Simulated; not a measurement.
Cs:
```xyz
1
Lattice="0.0000 3.8799 3.8799 3.8799 0.0000 3.8799 3.8799 3.8799 0.0000" Properties=species:S:1:pos:R:3 pbc="T T T"
Cs     0.0000     0.0000     0.0000
```

Relaxed with PBE. Special points in fractions of this cell's reciprocal vectors: Γ (0.000, 0.000, 0.000); X (0.500, 0.000, 0.500); U (0.625, 0.250, 0.625); K (0.375, 0.375, 0.750); L (0.500, 0.500, 0.500); W (0.500, 0.250, 0.750).

### Question
List the band energies nearest the Fermi level at these points for PBE (plane waves, PAW).

### Answer
In eV from the Fermi level; about four levels below and three above (degenerate sets whole), none deeper than 8.9 eV; points with the same levels are listed once.

| k | below | above |
|---|---|---|
| Γ | -1.70 | 2.40 2.40 2.40 |
| X | – | 0.24 1.01 1.37 |
| U | – | 0.61 0.89 1.27 |
| L | -0.06 | 0.71 2.26 2.26 |
| W | – | 0.72 1.16 1.16 |

Space group Fm-3m (fcc (Cu type)). A made-up cell: these elements were put on the sites of a structure type; the Crystallography Open Database files this formula in space group No. 225, but the cells were not matched. It is not the phase usual at ambient conditions (space group No. 229). Symmetry was held in the PBE relaxation; its stability against distortions is not shown here. Spin–orbit coupling is left out wherever it is not named.

Potentials: the later of the program's two PAW sets.
